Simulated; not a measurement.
The relaxed structure here is a generated cell of Si: the first start was made by placing the elements on the sites of a structure type, and the end was not matched to a known phase here, so it may be hypothetical. Known forms of Si include space group No. 227.

One stationary structure of Si. The numbers are results of PBEsol (plane waves to 420 eV, PAW, scalar-relativistic), not measurements.

```xyz
2
Lattice="-1.2463 1.2463 4.9595 1.2463 -1.2463 4.9595 1.2463 1.2463 -4.9595" Properties=species:S:1:pos:R:3 pbc="T T T"
Si     0.0000     0.0000     8.6660
Si     0.0000     0.0000     1.2530
```

Q: Find the space group and the Wyckoff positions (tolerance 0.01 Å).

A: Space group I4/mmm (No. 139); a = 2.4927 Å, b = 2.4927 Å, c = 9.9191 Å, α = 90.00°, β = 90.00°, γ = 90.00°

```csv
atom,site,symmetry,x,y,z
Si,4e,4mm,0.0000,0.0000,0.1263
```

Q: Give the shortest distances between elements (the closest pairs, up to four, under 3.6 Å).

A: Si–Si 2.49 Å.

- Volume per atom = 15.41 Å³
- Band gap = no gap (metallic)
- Density of states at the Fermi level = about 0.48 states/eV/atom (0.05 eV Fermi–Dirac broadening, 26×26×26 k-mesh)

No spin polarisation in the result.

The run could not lose the symmetry of its start, so the end can be a saddle point.
